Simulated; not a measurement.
Given:

SnS:
```yaml
crystal:
  lattice:
    - [11.41056, 0.00000, 0.00000]
    - [0.00000, 3.95954, 0.00000]
    - [0.00000, 0.00000, 4.52712]
  atoms:
    - { symbol: Sn, position: [0.62256, 0.25000, 0.36117] }
    - { symbol: Sn, position: [0.37744, 0.75000, 0.63883] }
    - { symbol: Sn, position: [0.87744, 0.75000, 0.86117] }
    - { symbol: Sn, position: [0.12256, 0.25000, 0.13883] }
    - { symbol: S, position: [0.34804, 0.25000, 0.01773] }
    - { symbol: S, position: [0.65196, 0.75000, 0.98227] }
    - { symbol: S, position: [0.15196, 0.75000, 0.51773] }
    - { symbol: S, position: [0.84804, 0.25000, 0.48227] }
```

This is the r²SCAN+D4-relaxed structure. x, y and z are the axes in which the lattice vectors are written.

Q: All from plane-wave PAW r²SCAN+D4, unless another level is named. Predict the Poisson's ratio.

A: 0.20.

Q: Predict the highest zone-centre frequency (without LO–TO term).

A: 295 cm⁻¹.

Q: Next, the elastic constants (relaxed ions, GPa)?

A: C11 = 32.4, C22 = 74.6, C33 = 28.9, C12 = 9.0, C13 = 10.0, C23 = 29.3, C44 = 32.3, C55 = 18.9, C66 = 19.8.

Space group Pnma. The r²SCAN+D4 relaxation kept the symmetry of its start; of distortions, only those at the zone centre were tested. Scalar-relativistic: spin–orbit coupling is off unless named, which matters more the heavier the elements.

Potentials: the earlier of the program's two PAW sets.
